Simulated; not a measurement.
SiC (P6_3mc), relaxed with PBE (plane waves, PAW): a = 3.0948 Å, b = 3.0948 Å, c = 40.5022 Å, α = 90.00°, β = 90.00°, γ = 120.00°.

| Quantity | Value |
|---|---|
| gap (eV) | 1.98 |
| ΔH_f (eV/atom) | -0.20 |
| B₀ by P(V) fit (GPa) | 213 |
| highest Γ mode, no LO–TO term (cm⁻¹) | 934 |
| electron conductivity mass (mₑ) | 0.41 |

### Question
The same phase is relaxed and computed with r²SCAN in the same code. What are the cell and these values now?

### Answer
a = b = 3.0783 Å, c = 40.2908 Å, α = β = 90.00°, γ = 120.00°.

gap (eV): 2.34
ΔH_f (eV/atom): -0.30
B₀ by P(V) fit (GPa): 227
highest Γ mode, no LO–TO term (cm⁻¹): 970
electron conductivity mass (mₑ): 0.40

Not the usual ambient phase: SiC, P6_3mc (Pearson symbol hP32). All cells were relaxed under the symmetry of their starts (and spin orders); stability against distortions was not tested throughout.

Potentials: the later of the program's two PAW sets.

The program is a plane-wave DFT code.

Formation energies count from the lowest solids of the elements computed at the same level, not from gases.
